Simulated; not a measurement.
The relaxed structure here is a generated cell of TiB2: the first start was made by placing the elements on the sites of a structure type, and the end was not matched to a known phase here, so it may be hypothetical. Known forms of TiB2 include space group No. 191.

A relaxed structure of TiB2. Computed with r2SCAN (plane waves to 500 eV, PAW, scalar-relativistic).

```cif
data_B8Ti4
_chemical_formula_sum 'Ti4 B8'
_space_group_name_H-M_alt 'P 1'
_space_group_IT_number 1
_cell_length_a 5.56789
_cell_length_b 5.56789
_cell_length_c 5.56789
_cell_angle_alpha 60.000
_cell_angle_beta 60.000
_cell_angle_gamma 60.000
loop_
_space_group_symop_operation_xyz
  'x, y, z'
loop_
_atom_site_label
_atom_site_type_symbol
_atom_site_fract_x
_atom_site_fract_y
_atom_site_fract_z
_atom_site_occupancy
Ti1 Ti 0.62500 0.62500 0.62500 1
Ti2 Ti 0.12500 0.62500 0.62500 1
Ti3 Ti 0.62500 0.12500 0.62500 1
Ti4 Ti 0.62500 0.62500 0.12500 1
B1 B 0.92044 0.92044 0.92044 1
B2 B 0.23867 0.92044 0.92044 1
B3 B 0.92044 0.23867 0.92044 1
B4 B 0.92044 0.92044 0.23867 1
B5 B 0.32956 0.32956 0.32956 1
B6 B 0.01133 0.32956 0.32956 1
B7 B 0.32956 0.01133 0.32956 1
B8 B 0.32956 0.32956 0.01133 1
```

Question: Find the space group and the Wyckoff positions (tolerance 0.01 Å).

Answer: Space group Fd-3m, origin choice 1 (No. 227); a = 7.874 Å, b = 7.874 Å, c = 7.874 Å, α = 90.00°, β = 90.00°, γ = 90.00°

```
atom  site  symmetry       x       y       z
----  ----  --------  ------  ------  ------
Ti     16c      .-3m  0.1250  0.1250  0.1250
B      32e       .3m  0.4204  0.4204  0.4204
```

Question: Give the shortest distances between elements (the closest pairs, up to four, under 3.6 Å).

Answer: B–B 1.77 Å; B–Ti 2.38 Å; Ti–Ti 2.78 Å.

The volume per atom comes out as 10.17 Å³ and the band gap is zero (metallic). The density of states at the Fermi level is about 0.54 states/eV/atom (0.05 eV Fermi–Dirac broadening, 8×8×8 k-mesh).

No spin polarisation in the result.

The run could not lose the symmetry of its start: the end is stationary, and may be a saddle point rather than a minimum.
